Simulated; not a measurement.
Starting cell, HgS (cinnabar type, space group P3_221):

```
HgS
1.0
    4.46674     0.00000     0.00000
   -2.23337     3.86831     0.00000
    0.00000     0.00000     9.75908
Hg S
3 3
Cartesian
  3.43706   0.00000   6.50605
 -1.71853   2.97658   3.25303
  0.51484   0.89172   0.00000
  1.99509   0.00000   1.62651
 -0.99755   1.72780   8.13256
  1.23582   2.14051   4.87954
```

In this cell atom 4 (S, nearest neighbour Hg at 2.373 Å; its periodic images, 4.5 Å or more away, move with it) is moved by s towards the nearest neighbour, unit vector (-0.624, -0.376, 0.685); all other atoms and the cell stay fixed.

The numbers are results of PBE (plane waves to 420 eV, PAW, scalar-relativistic), not measurements. k mesh 7×7×3 (Γ-centred), Fermi-Dirac smearing 0.05 eV. The energy includes the smearing's −TS. HgS was relaxed with its symmetry unable to fall. Spin-orbit coupling is left out, though Hg is heavy. The PAW data are the program's earlier set. The relaxed volume of HgS is well above the measured one; the method has no dispersion term. ΔE is measured from the undisplaced structure.

Give the computed ΔE (eV/cell) at s (Å) = -0.240, -0.144, 0.048, 0.192, 0.240.


```tsv
s (Å)	ΔE (eV/cell)
-0.240	0.220
-0.144	0.090
0.048	0.013
0.192	0.253
0.240	0.426
```

(A displaced cell: forces are minus the slopes of the energy, force constants its curvatures, and phonons follow from these.)
